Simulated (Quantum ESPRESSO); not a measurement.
Field gradients of TeO$_{3}$ from the PAW reconstruction of the field gradient on a scalar-relativistic PBE ground state (a modified build of Quantum ESPRESSO, JTH datasets). The input of pw.x:

```
&CONTROL
  calculation = 'scf'
  prefix = 'x'
  pseudo_dir = './pseudo'
  outdir = './out'
  tprnfor = .true.
/
&SYSTEM
  ibrav = 0
  nat = 8
  ntyp = 2
  ecutwfc = 45
  ecutrho = 180
  occupations = 'fixed'
  nbnd = 28
/
&ELECTRONS
  conv_thr = 1e-11
/
ATOMIC_SPECIES
Te 127.600 Te.GGA_PBE-JTH.UPF
O 15.999 O.GGA_PBE-JTH.UPF
CELL_PARAMETERS angstrom
    2.584585000000    -4.474190000000     0.000000000000
    2.584585000000     4.474190000000     0.000000000000
   -1.638001000000     0.000000000000     4.802061000000
ATOMIC_POSITIONS crystal
Te     0.166450000000     0.833550000000     0.000000000000
Te     0.833550000000     0.166450000000     0.000000000000
O      0.050310000000     0.429090000000     0.775840000000
O      0.949690000000     0.570910000000     0.224160000000
O      0.570910000000     0.949690000000     0.224160000000
O      0.429090000000     0.050310000000     0.775840000000
O      0.191260000000     0.191260000000     0.225640000000
O      0.808740000000     0.808740000000     0.774360000000
K_POINTS automatic
5 5 5 0 0 0
```
Geometry: a computed entry of the Materials Project; it was not checked against measured cells. It is TeO3 in C2/m; whether this form has been observed was not checked. Stability against distortions was not tested. Forces on the atoms reach 1.75 eV/Å at this level.

Vzz is the sum of three terms, each taken along its main axis: the smooth valence density, the ions (nucleus and frozen core) with the augmentation charges of all other spheres, and the all-electron minus smooth density in the atom's own sphere. The split hangs on the datasets.  Cores are frozen. Against all-electron runs on small test molecules, this scheme's |Vzz| missed by −2 to +6 % on O. Te had no test against all-electron runs. Spin–orbit coupling is left out, a limit on Te. Where η passes 0.9 the sign of Vzz means little.

```json
[
 {"site": "Te (atoms 1, 2)", "smooth valence density": "0.155", "ions and other spheres": "-0.151", "own sphere": "…", "Vzz (a.u.)": "…"}
]
```

Q: What belongs in the gaps?

A: 
- Te (atoms 1, 2), own sphere: 0.459
- Te (atoms 1, 2), Vzz (a.u.): 0.463
